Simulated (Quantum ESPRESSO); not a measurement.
```cif
data_In2P2
_chemical_formula_sum 'P2 In2'
_space_group_name_H-M_alt 'P 1'
_space_group_IT_number 1
_cell_length_a 4.15177
_cell_length_b 4.15177
_cell_length_c 6.81043
_cell_angle_alpha 90.000
_cell_angle_beta 90.000
_cell_angle_gamma 120.000
loop_
_space_group_symop_operation_xyz
  'x, y, z'
loop_
_atom_site_label
_atom_site_type_symbol
_atom_site_fract_x
_atom_site_fract_y
_atom_site_fract_z
_atom_site_occupancy
P1 P 0.66667 0.33333 0.87482 1
P2 P 0.33333 0.66667 0.37482 1
In1 In 0.66667 0.33333 0.50018 1
In2 In 0.33333 0.66667 0.00018 1
```

Cell and atoms were relaxed with PBEsol from Materials Project entry mp-966800, within its symmetry.

Question: What does PBE (stringent potentials; Quantum ESPRESSO, PseudoDojo norm-conserving, 82 Ry, scalar-relativistic) give for the electronic structure near the Fermi level?

Answer: The PBE gap is direct, 0.72 eV at Γ. Spin-orbit splittings are left out.

This is not the ordinary phase of the substance; no match was found in the copy of COD used, and its stability was not checked.
